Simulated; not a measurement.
Relaxation of a generated trial cell of Al2Au in the AFLOW prototype A2B_cF24_227_d_a (C15, as in MgCu2); 6 atoms in the cell, which starts as Fd-3m, origin choice 1 (No. 227), cF24; a = 7.3642 Å, b = 7.3642 Å, c = 7.3642 Å, α = 90.00°, β = 90.00°, γ = 90.00°. Level of theory: PBE (plane waves to 420 eV, PAW, scalar-relativistic). Γ-centred k-mesh 8×8×8 on the run's cell (coarser than for final values), Fermi–Dirac smearing 0.05 eV. This is the first round of the run.

The optimiser's lines from the output (shortened; P is positive under compression):

```
relax step   1: F+E_penalty+E_count = -28447.83918170 eV  Δ(F+E_penalty+E_count) = +0.000e0 eV  max|allowed force component| = 2.313e-18 eV/Å  Δτ_max = 0.0000 Å  P = +5.266 GPa  Ω = 99.841 Å³  (6 SCF iters, dr2 threshold 1.00e-7 eV, accepted)
relax step   2: F+E_penalty+E_count = -28447.92920974 eV  Δ(F+E_penalty+E_count) = -9.003e-2 eV  max|allowed force component| = 5.782e-17 eV/Å  Δτ_max = 0.0000 Å  P = -0.204 GPa  Ω = 106.041 Å³  (6 SCF iters, dr2 threshold 6.00e-7 eV, accepted)
relax step   3: F+E_penalty+E_count = -28447.92945468 eV  Δ(F+E_penalty+E_count) = -2.449e-4 eV  max|allowed force component| = 5.204e-17 eV/Å  Δτ_max = 0.0000 Å  P = -0.022 GPa  Ω = 105.796 Å³  (4 SCF iters, dr2 threshold 1.04e-7 eV, accepted)
relax step   4: F+E_penalty+E_count = -28447.92946522 eV  Δ(F+E_penalty+E_count) = -1.054e-5 eV  max|allowed force component| = 5.628e-17 eV/Å  Δτ_max = 0.0000 Å  P = +0.000 GPa  Ω = 105.767 Å³  (5 SCF iters, dr2 threshold 1.18e-9 eV, accepted)
relax step   5: F+E_penalty+E_count = -28447.93158833 eV  Δ(F+E_penalty+E_count) = -2.123e-3 eV  max|allowed force component| = 5.166e-17 eV/Å  Δτ_max = 0.0000 Å  P = +0.021 GPa  Ω = 105.767 Å³  stress off target by 2.13e-2 GPa  SCF on the basis re-selected at this cell (its energy is not comparable with the rows above)  (6 SCF iters)
relax step   6: F+E_penalty+E_count = -28447.93158118 eV  Δ(F+E_penalty+E_count) = +7.148e-6 eV  max|allowed force component| = 5.204e-17 eV/Å  Δτ_max = 0.0000 Å  P = +0.000 GPa  Ω = 105.795 Å³  (4 SCF iters, dr2 threshold 1.14e-9 eV, accepted)
relax step   7: F+E_penalty+E_count = -28447.93159568 eV  Δ(F+E_penalty+E_count) = -1.450e-5 eV  max|allowed force component| = 5.513e-17 eV/Å  Δτ_max = 0.0000 Å  P = +0.000 GPa  Ω = 105.795 Å³  stress off target by 2.67e-4 GPa  SCF on the basis re-selected at this cell (its energy is not comparable with the rows above)  (4 SCF iters)
```

From the first to the last row the energy changes by -0.02 eV/atom and the volume by +6.0 %. The last row is marked as not comparable with the walk above it, whose basis was carried along; it does compare with step 1, since both stand on a basis selected at the nominal cutoff for their own cell.

Later rounds, restarted from the end of this one on a renewed k-mesh, logged 3 more steps and released under 0.01 eV/atom more. The final structure after all rounds: Fd-3m, origin choice 1 (No. 227), cF24, cubic Laves (MgCu2 type); a = 7.5017 Å, b = 7.5017 Å, c = 7.5017 Å, α = 90.00°, β = 90.00°, γ = 90.00°. Between re-selections the logged energies stand on a plane-wave basis carried along with the cell. No spin polarisation in the result.

The run could not lose the symmetry of its start, so the end can be a saddle point.

All atoms sit on sites fixed by symmetry, so only the cell could relax.

The relaxed structure here is a generated cell of Al2Au: the first start was made by placing the elements on the sites of a structure type, and the end was not matched to a known phase here, so it may be hypothetical.
